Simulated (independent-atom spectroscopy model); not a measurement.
Simulated ion backscattering from a thin film (Rutherford cross sections with L'Ecuyer screening, mean atomic weights, no energy loss or resonances); ideal resolution, and atoms about as light as the ion give no peak. Conditions: 3 MeV ⁷Li ions, scattering angle 120°.

Question: Which composition gives this spectrum?

```tsv
energy (keV)	relative intensity
1870	45.2
2151	87.3
2216	100.0
```

In this model the signal per atom, relative to the largest, is 0.452 for the peak at 1870, 0.873 for the peak at 2151, 1.00 for the peak at 2216.

A. Sc₂Ga₃Cu
B. ScGaCu
C. Sc₂Ga₂Cu
D. Sc₂GaCu

Answer: B. Assignments: 1870 Sc, 2151 Cu, 2216 Ga. Intensity over signal per atom gives Sc 45.2/0.452 ≈ 100, Cu 87.3/0.873 ≈ 100, Ga 100.0/1.00 ≈ 100, in the ratio 1 : 1 : 1.
